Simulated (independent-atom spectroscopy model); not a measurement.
Calculated for a thin film: kinematic factor at the mean atomic weight, Rutherford cross section in the laboratory frame with L'Ecuyer screening, area = atoms × cross section. Energy loss, isotope splitting and nuclear resonances are left out, resolution is ideal, and atoms about as light as the ion give no peak. Conditions: 2 MeV ⁴He ions, scattering angle 165°.

Question: Which composition gives this spectrum?

```csv
energy (keV),relative intensity
1529,34.9
1610,76.2
1787,100.0
```

In this model the signal per atom, relative to the largest, is 0.233 for the peak at 1529, 0.305 for the peak at 1610, 1.00 for the peak at 1787.

A. CeNiGe₂
B. Ce₃Ni₂Ge₇
C. Ce₂Ni₃Ge₅
D. Ce₁₁Ni₄Ge₆

Answer: C. Assignments: 1529 Ni, 1610 Ge, 1787 Ce. Intensity over signal per atom gives Ni 34.9/0.233 ≈ 150, Ge 76.2/0.305 ≈ 250, Ce 100.0/1.00 ≈ 100, in the ratio 3 : 5 : 2.
